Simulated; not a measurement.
Input and command of a calculation (plane waves; scalar-relativistic PAW potentials unless the input names others):

```yaml
crystal:
  lattice:
    - [5.7040542417, -0.0110510474, 0.0567326496]
    - [-0.0151546539, 7.900275061, 0.08104093]
    - [0.0537659232, 0.05600617, 5.4407753908]
  atoms:
    - { symbol: Sc, position: [0.5031541626, -0.0109426187, 0.0167356561] }
    - { symbol: Sc, position: [0.4969575191, 0.505878511, 0.0071224295] }
    - { symbol: Sc, position: [-0.0174020429, -0.0082933402, 0.4899618203] }
    - { symbol: Sc, position: [0.0014180194, 0.5062696714, 0.503253213] }
    - { symbol: Bi, position: [0.0347549515, 0.2470767858, -0.0033886052] }
    - { symbol: Bi, position: [0.5425794406, 0.2548222546, 0.499148001] }
    - { symbol: Bi, position: [0.4681860005, 0.7637880945, 0.5032624477] }
    - { symbol: Bi, position: [0.9603175156, 0.7429282648, 0.9919666494] }
    - { symbol: O, position: [0.5358097366, 0.744098044, 0.1038331973] }
    - { symbol: O, position: [0.808720984, 0.0405049438, 0.1968024336] }
    - { symbol: O, position: [0.7977795595, 0.4451541546, 0.1803631734] }
    - { symbol: O, position: [0.3135757546, 0.0601468704, 0.3199510777] }
    - { symbol: O, position: [0.3206641597, 0.4459019249, 0.3228596858] }
    - { symbol: O, position: [0.0405308276, 0.7510550224, 0.3643935178] }
    - { symbol: O, position: [0.9615420528, 0.2469867078, 0.6087630112] }
    - { symbol: O, position: [0.684581497, 0.5523989337, 0.6997413955] }
    - { symbol: O, position: [0.6828775046, 0.9490028271, 0.6874141822] }
    - { symbol: O, position: [0.185627244, 0.5734475569, 0.8130946903] }
    - { symbol: O, position: [0.1972353745, 0.9397889645, 0.8217223111] }
    - { symbol: O, position: [0.4810948149, 0.2499888945, 0.8729997124] }
basis:
  precision: f64
kpoints:
  mp_grid: { grid: [6, 4, 6] }
hamiltonian:
  xc: pbe
scf:
  occupations: { method: gaussian, width: 0.02 }
  eigensolver: { kind: davidson }
output:
  forces: true
  eigenvalues: true
  stress: true
```

```bash
dft run input.yaml --threads 4 --pin off --max-ram 7168MiB --backend cpu --events-out ev --progress --plain --runs-dir out
```

Abridged log:
```
Basis set: ecut = 420 eV, 4791 PW (Γ), exchange–correlation on 80×108×80 points (8 copies of the dense FFT grid, shifted against one another)
Bands: 108, of which v1, the nominal top of the filled ones, is band 88 counted from 1 (87 counted from 0)
Symmetry: 1 space group operations
k-points: 76 of 144 (time reversal used)
SCF iter   1: F=—  HF=-64953.400281 eV  |F-HF|=—  |Δ(HF+E_count)|=         —  Δρ=3.41e-3  dr2=2.59e-2  ethr=1.77e-3  ⟨swp⟩=5.2  Hψ=33731  notcnv=0
SCF iter   2: F=—  HF=-64953.404535 eV  |F-HF|=—  |Δ(HF+E_count)|=   4.25e-3  Δρ=1.44e-3  dr2=4.20e-3  ethr=1.47e-5  ⟨swp⟩=6.3  Hψ=25328  notcnv=0  defer=118
SCF iter   3: F=—  HF=-64953.405062 eV  |F-HF|=—  |Δ(HF+E_count)|=   5.27e-4  Δρ=3.65e-4  dr2=2.35e-4  ethr=1.39e-7  ⟨swp⟩=3.0  Hψ=35947  notcnv=0
automatic band count: iteration 3 solves 98 bands in place of 108: the levels show a gap, and the empty bands left out lie too high to hold charge; the band table lists the bands solved (type scf.n_extra_bands for more)
SCF iter   4: F=—  HF=-64953.405155 eV  |F-HF|=—  |Δ(HF+E_count)|=   9.23e-5  Δρ=6.06e-5  dr2=7.90e-6  ethr=1.34e-7  ⟨swp⟩=3.0  Hψ=16999  notcnv=0
SCF iter   5: F=—  HF=-64953.405201 eV  |F-HF|=—  |Δ(HF+E_count)|=   4.58e-5  Δρ=2.69e-5  dr2=1.60e-6  ethr=4.49e-9  ⟨swp⟩=5.0  Hψ=23359  notcnv=0
SCF iter   6: F=-64953.405201 eV  HF=-64953.405201 eV  |F-HF|=7.75e-9  |Δ(HF+E_count)|=   8.23e-8  Δρ=5.90e-6  dr2=7.51e-8  ethr=9.09e-10  ⟨swp⟩=3.9  Hψ=17237  notcnv=0
SCF 1 converged in 6 iterations: F = -64953.405201 eV  dr2 = 7.51e-8
  Residual-converged pass: ⟨swp⟩=4.0  Hψ=22397  notcnv=0  max |occ|·‖R‖ = 5.3e-6 eV (tolerance 6.7e-6 eV) dr2=7.29e-8  dr2_onsite=4.50e-9  max |Δocc| = 0.0e0
SCF converged after 6 iterations
Free energy (F): -64953.405201 eV
Harris-Foulkes:  -64953.405201 eV  (|F-HF|=7.75e-9)
Internal energy: -64953.405201 eV  (E = F + TS)
E sigma→0 (E₀):  -64953.405201 eV
Fermi energy:    13.274790 eV
--- Forces (eV/Å), atoms counted from 1 ---
  atom   1  Sc    -0.81339131     1.45122387    -1.05911383
  atom   2  Sc    -0.46236166    -1.24436117    -0.45953939
  atom   3  Sc     1.77127231     0.57829644     1.29045545
  atom   4  Sc    -0.14534105    -0.70192424    -0.38896073
  atom   5  Bi     0.48111084    -0.20610997     0.67297126
  atom   6  Bi     0.57422272    -0.21777030    -1.30057496
  atom   7  Bi    -1.02234365    -0.84088040     1.10073434
  atom   8  Bi    -1.00286943     0.93087020    -1.12485015
  atom   9  O     -0.27902172     0.62437345     0.37381926
  atom  10  O     -0.33967607     0.55655264    -1.26694454
  atom  11  O      1.19222595     0.08334857     0.58402162
  atom  12  O     -0.60086145    -0.70311274     0.03931781
  atom  13  O     -1.53195630     0.52500526     0.36668073
  atom  14  O      0.24050856    -0.31074247     1.69427534
  atom  15  O      0.39146792     0.34089231    -0.14925548
  atom  16  O      0.97830459     0.39303708    -1.57691777
  atom  17  O      0.65110081     0.08791271     0.02347835
  atom  18  O      0.99267566    -1.68353911    -0.58028517
  atom  19  O     -0.11883057     0.42455063    -0.34714707
  atom  20  O     -0.95623818    -0.08762570     2.10776597
--- Stress (GPa, compression-positive) ---
       17.830897       0.087490      -0.916577
        0.087491      16.546340      -1.359204
       -0.916577      -1.359203      22.650465
  P = ⅓ Tr σ = 19.0092 GPa (190.092 kbar)
```

Apart from outputs and empty bands, the input differs from a reference run on usual settings in scf.eigensolver.kind: not typed → "davidson"; basis.precision: not typed → "f64"; basis.ecutwfc: 420 → not typed. The reference, at the same geometry (not necessarily relaxed), gave pressure 19.01 GPa, largest force 2.316 eV/Å, gap on the mesh 2.63 eV. This run converged in 6 SCF iterations (reference: 6) with an energy at zero smearing within 0.01 meV/atom of the reference's, pressure 19.01 GPa, largest force 2.316 eV/Å, gap on the mesh 2.63 eV.

It took 83 s on 4 threads of Intel(R) Xeon(R) Platinum 8488C (Sapphire Rapids) (shared host), peak memory 1.5 GiB.